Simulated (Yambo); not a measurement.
Input:

```
WS2
1.0
    3.15916     0.00000     0.00000
   -1.57958     2.73591     0.00000
    0.00000     0.00000    16.10000
S W
2 1
Cartesian
  0.00000   1.82394  -1.57661
  0.00000   1.82394   1.57661
  1.57958   0.91197   0.00000
```

Workflow: PBE (pw.x of Quantum ESPRESSO, ONCV potentials, scalar-relativistic), then G0W0 in Yambo (6×6×1 Γ-centred k mesh, bands 2 to 95 and a 6 Ry block in the screening, 95 bands in G with the Bruneval-Gonze terminator, plasmon pole fitted at 27.2 eV, slab-truncated Coulomb interaction, stochastic integration of W near q = 0).

Task: Give the PBE and G0W0 gaps between the band edges found on this mesh, and say where the edges lie.

Result: Edges: K → K. PBE: 1.92 eV; G0W0: 2.83 eV. Convergence of the G0W0 settings was not tested. Spin-orbit coupling is left out, which matters for elements this heavy: edges can move by tenths of an eV.

Geometry relaxed with PBE+D3(BJ).
